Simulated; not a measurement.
A starting guess for InSe:

```
CELL_PARAMETERS angstrom
      4.21753     0.00000     0.00000
     -2.10876     3.65249     0.00000
      0.00000     0.00000    18.21522
ATOMIC_POSITIONS crystal
  In 0.33333 0.66667 0.17100
  In 0.66667 0.33333 0.67100
  In 0.66667 0.33333 0.82900
  In 0.33333 0.66667 0.32900
  Se 0.33333 0.66667 0.60160
  Se 0.66667 0.33333 0.10160
  Se 0.66667 0.33333 0.39840
  Se 0.33333 0.66667 0.89840
```

### Question
What pressure and largest force component does r²SCAN+D4 in a plane-wave PAW code find here?

### Answer
-4.3 GPa and 0.54 eV/Å.

### Question
Cell and atoms are relaxed under the start's symmetry. What changes?

### Answer
The volume shrinks by 14.5 % and the energy changes by -62 meV/atom; space group P6_3/mmc. Structure at the end of this first relaxation, on a coarse k-mesh:
```
CELL_PARAMETERS angstrom
      4.02824     0.00000     0.00000
     -2.01412     3.48856     0.00000
      0.00000     0.00000    17.06276
ATOMIC_POSITIONS crystal
  In 0.33333 0.66667 0.16827
  In 0.66667 0.33333 0.66827
  In 0.66667 0.33333 0.83173
  In 0.33333 0.66667 0.33173
  Se 0.33333 0.66667 0.59433
  Se 0.66667 0.33333 0.09433
  Se 0.66667 0.33333 0.40567
  Se 0.33333 0.66667 0.90567
```

The cell was relaxed with r²SCAN+D4 under the symmetry of its start.

Potentials: the later of the program's two PAW sets.
